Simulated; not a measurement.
Calculated Sn-119 Mössbauer parameters for SnC2S2N2

Cell: a COD entry, its atoms then relaxed with PBE in this cell.

Space group P-1 (No. 2); a = 4.8792, b = 5.6694, c = 10.1845 Å, α = 100.37°, β = 97.32°, γ = 93.22°.

```
site  Wyckoff  site symmetry       x       y       z
  Sn       2i              1  0.6773  0.1912  0.2430
  C3       2i              1  0.3103  0.6018  0.1253
  C5       2i              1  0.2990  0.2495  0.5025
  S7       2i              1  0.2357  0.8642  0.0934
  S9       2i              1  0.1240  0.2809  0.6291
 N11       2i              1  0.3540  0.4088  0.1475
 N13       2i              1  0.4176  0.2233  0.4075
```

One atom of each set is listed.

Method: Kohn–Sham DFT, PBE, plane waves and PAW, scalar-relativistic, 420 eV cutoff, Γ-centred 6×5×3 k-points, Fermi–Dirac smearing 0.02 eV.

Isomer shifts (against SnO₂) follow from the electron density at the nucleus, δ = α(ρ − ρ₀), with α = 0.099 mm s⁻¹ a₀³ and ρ₀ = 183191.44 a₀⁻³ from a line fitted to 8 measured compounds at this level of theory (rms miss 0.12 mm/s). ΔE_Q = ½eQV_zz(1 + η²/3)^½ with Q = -0.132 b for the 23.9 keV state.

Task: What would the Sn-119 spectrum's parameters be?

Result: 

| site | atoms | first shell | ρ − ρ₀ (a₀⁻³) | δ (mm/s) | ΔE_Q (mm/s) | η |
| --- | --- | --- | --- | --- | --- | --- |
| Sn | 2 | 2 N at 2.21–2.28 Å, 1 S at 2.85 Å; also 2 S at 3.09–3.32 Å | 36.7 | 3.62 | 1.13 | 0.16 |

The shift of Sn is typical of Sn(II), and the large splitting points to a stereochemically active lone pair.

Without spin–orbit coupling (the program notes it for Sn) the gradients can shift by some per cent, and by up to a factor of two, as the program warns. Shifts outside the range of the fitted compounds (-0.5 to 3.2 mm/s for Sn) are extrapolations.

Time and hardware: the run behind this (14 atoms in its input) took 3.7 min (wall time) on one thread of Arm Neoverse V2, with a peak memory of 0.9 GiB. The command was `dft run input.yaml --threads 1 --pin off --max-ram 3072MiB --backend cpu --events-out ev --progress --plain --runs-dir out`. The host was shared, so the time is rough. The program was a development build.
